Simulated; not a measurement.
The cell whose phonons are given is a generated cell of AlNi: the first start was made by placing the elements on the sites of a structure type, and the end was not matched to a known phase here, so it may be hypothetical. Known forms of AlNi include space group No. 221.

Phonons of a relaxed structure of AlNi by density-functional perturbation theory (low response-accuracy setting, no LO–TO term) at Γ and zone-boundary points with q components 0 or ½ of the primitive reciprocal vectors. Computed with r2SCAN (plane waves to 500 eV, PAW, scalar-relativistic). Γ-centred k-mesh 20×20×20, Fermi–Dirac smearing 0.05 eV. The values are rounded to 5 cm⁻¹; in metals and narrow-gap cells they move by 10 % and more with mesh and smearing.

```
CELL_PARAMETERS angstrom
     -1.31520     2.04887     2.43673
      1.31520    -2.04887     2.43673
      1.31520     2.04887    -2.43673
ATOMIC_POSITIONS crystal
  Ni 0.00000 0.50000 0.50000
  Al 0.50000 0.00000 0.50000
```

Space group Immm (No. 71).

Task: Is this structure dynamically stable at those wavevectors?

Result: It is dynamically unstable: imaginary modes at T (½, ½, 0) (205i cm⁻¹).

Task: Give the phonon wavenumbers.

Result: 
```csv
q,wavenumbers (cm⁻¹; i marks imaginary)
Γ,"0 (×3), 200, 230, 330"
"S (½, 0, 0)","55, 105, 175, 185, 255, 330"
"R (0, ½, 0)","90, 165, 190, 200, 300, 415"
"T (½, ½, 0)","205i, 65i, 180, 240, 315, 405"
```

No spin polarisation in the result. A magnetic state may lie lower.
